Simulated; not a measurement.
CsTlF₄: field gradients at two levels of theory

Cell: a Materials Project structure (computed, not necessarily an observed phase), atoms as given.

Space group Pbcm (No. 57); a = 6.5644, b = 8.4582, c = 8.5416 Å.

```csv
site,Wyckoff,site symmetry,x,y,z
Cs,4d,..m,0.4834,0.8022,0.2500
Tl,4a,-1,0.0000,0.0000,0.5000
F9,8e,1,0.7055,0.9324,0.5563
F13,4d,..m,0.9025,0.9798,0.2500
F17,4c,2..,0.8821,0.2500,0.5000
```

One atom of each set is listed.

First run. Computed with an electronic-structure code: DFT, PBE, plane waves and PAW, scalar-relativistic, 420 eV cutoff, Γ-centred 3×3×3 k-points, Fermi–Dirac smearing 0.02 eV.

```json
{"site": "Cs", "V_zz (10²¹ V/m²)": "5.46", "η": "0.54"}
{"site": "Tl", "V_zz (10²¹ V/m²)": "-25.5", "η": "0.11"}
{"site": "F9", "V_zz (10²¹ V/m²)": "15.01", "η": "0.03"}
{"site": "F13", "V_zz (10²¹ V/m²)": "11.96", "η": "0.23"}
{"site": "F17", "V_zz (10²¹ V/m²)": "11.11", "η": "0.29"}
```

Second run. The same atoms and settings, except that the gradients are read without the response of the frozen cores to their surroundings (frozen_core: stored), which the first run includes.

Q: What does the second run give?

A: 

```csv
site,V_zz,η,change of V_zz
Cs,5.32,0.55,-0.14
Tl,-25.6,0.10,-0.17
F9,15.34,0.03,+0.33
F13,12.23,0.23,+0.27
F17,11.36,0.29,+0.25
```

The largest change of V_zz is on F9, from 15.01 to 15.34. In per cent, |V_zz| changes by -3 on Cs, +1 on Tl, +2 on F (all sites that start above 0.5).

The largest force is 0.3 eV/Å, so the atoms aren't at the calculated equilibrium and relaxing them would move these values. Spin–orbit coupling is left out, which by the program's warning shifts gradients at and beside heavy atoms such as Tl by some per cent, and by up to a factor of two.

Timing: two timed runs behind this (inputs of 24 atoms) took 41 s of wall time each, on one thread of Arm Neoverse V2. Launch command: `dft run input.yaml --threads 1 --pin off --max-ram 2560MiB --backend cpu --events-out ev --progress --plain --runs-dir out`. The hosts were shared, and the program was a development build.
